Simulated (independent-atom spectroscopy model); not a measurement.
# X-ray reflectivity of Si₃N₄ / SnO₂ / Si

Simulated: specular X-ray reflectivity by Parratt recursion with Névot-Croce roughness and Henke factors; no beam divergence or background; θ is the grazing angle of incidence, not 2θ. Photon energy 8047.8 eV; layers from the top.

| layer | density (g/cm³) | thickness (nm) | roughness of its top (nm) |
| --- | --- | --- | --- |
| Si₃N₄ | 2.87 | 15.9 | 0.42 |
| SnO₂ | 6.15 | 2.89 | 0.56 |
| Si | 2.33 | substrate | 0.94 |

| θ (°) | log₁₀ R |
| --- | --- |
| 0.1 | -0.01 |
| 0.15 | -0.01 |
| 0.2 | -0.02 |
| 0.25 | -0.14 |
| 0.3 | -0.99 |
| 0.35 | -1.50 |
| 0.4 | -1.14 |
| 0.45 | -1.46 |
| 0.5 | -2.41 |
| 0.55 | -2.33 |
| 0.6 | -1.94 |
| 0.65 | -2.03 |
| 0.7 | -2.53 |
| 0.75 | -3.49 |
| 0.8 | -2.85 |
| 0.85 | -2.63 |
| 0.9 | -2.80 |
| 0.95 | -3.39 |
| 1 | -4.78 |
| 1.05 | -3.60 |
| 1.1 | -3.37 |
| 1.15 | -3.52 |
| 1.2 | -4.03 |
| 1.25 | -5.27 |
| 1.3 | -4.51 |
| 1.35 | -4.15 |
| 1.4 | -4.15 |
| 1.45 | -4.35 |
| 1.5 | -4.77 |
| 1.55 | -5.27 |
| 1.6 | -4.98 |
| 1.65 | -4.68 |
| 1.7 | -4.64 |
| 1.75 | -4.85 |
| 1.8 | -5.40 |
| 1.85 | -5.79 |
| 1.9 | -5.22 |
| 1.95 | -5.02 |
| 2 | -5.12 |
| 2.05 | -5.52 |
| 2.1 | -6.21 |
| 2.15 | -5.81 |
| 2.2 | -5.49 |
| 2.25 | -5.48 |
| 2.3 | -5.74 |
| 2.35 | -6.26 |
| 2.4 | -6.40 |
| 2.45 | -6.03 |
| 2.5 | -5.91 |
| 2.55 | -6.03 |

The reflectivity stays below one half from 0.3° on. Away from its ends the grid shows 9 minima deeper than 0.02 in log₁₀ R, and log₁₀ R is -6.0 at 2.55°.
